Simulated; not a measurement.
SiO2:
```
SiO2
1.0
    5.06468     0.00000     0.00000
    0.00000     5.06468     0.00000
    0.00000     0.00000     7.07986
Si O
4 8
Direct
  0.29127   0.29127   0.00000
  0.20873   0.79127   0.25000
  0.70873   0.70873   0.50000
  0.79127   0.20873   0.75000
  0.24233   0.08702   0.17053
  0.41298   0.74233   0.42053
  0.75767   0.91298   0.67053
  0.58702   0.25767   0.92053
  0.74233   0.41298   0.57947
  0.91298   0.75767   0.32947
  0.25767   0.58702   0.07947
  0.08702   0.24233   0.82947
```

Relaxed with HSE06. Special points in fractions of this cell's reciprocal vectors: Γ (0.000, 0.000, 0.000); X (0.000, 0.500, 0.000); M (0.500, 0.500, 0.000); Z (0.000, 0.000, 0.500); R (0.000, 0.500, 0.500); A (0.500, 0.500, 0.500).

Question: List the band energies nearest the valence-band maximum at these points for plane-wave PAW HSE06.

Answer: In eV from the valence-band maximum; about four levels below and three above (degenerate sets whole), none deeper than 8.9 eV; points with the same levels are listed once.

```json
[
 {"k": "Γ", "below": "-0.70 -0.23 -0.23 0.00", "above": "7.40 10.62 10.62"},
 {"k": "X", "below": "-0.69 -0.69 -0.46 -0.46", "above": "9.45 9.45 11.08 11.08"},
 {"k": "M", "below": "-0.63 -0.63 -0.60 -0.60", "above": "10.48 10.48 10.63 10.63"},
 {"k": "Z", "below": "-0.51 -0.51 -0.43 -0.43", "above": "8.60 8.60 11.39 11.39"},
 {"k": "R", "below": "-0.99 -0.99 -0.15 -0.15", "above": "9.91 9.91 10.46 10.46"},
 {"k": "A", "below": "-0.72 -0.72 -0.72 -0.72", "above": "10.98 10.98 10.98 10.98"}
]
```

Space group P4_12_12. The HSE06 relaxation kept the symmetry of its start. The hybrid was solved on a coarse mesh, the path and, where they were found, the r²SCAN edge points; its band edges are the extreme levels among these.

Potentials: the later of the program's two PAW sets.
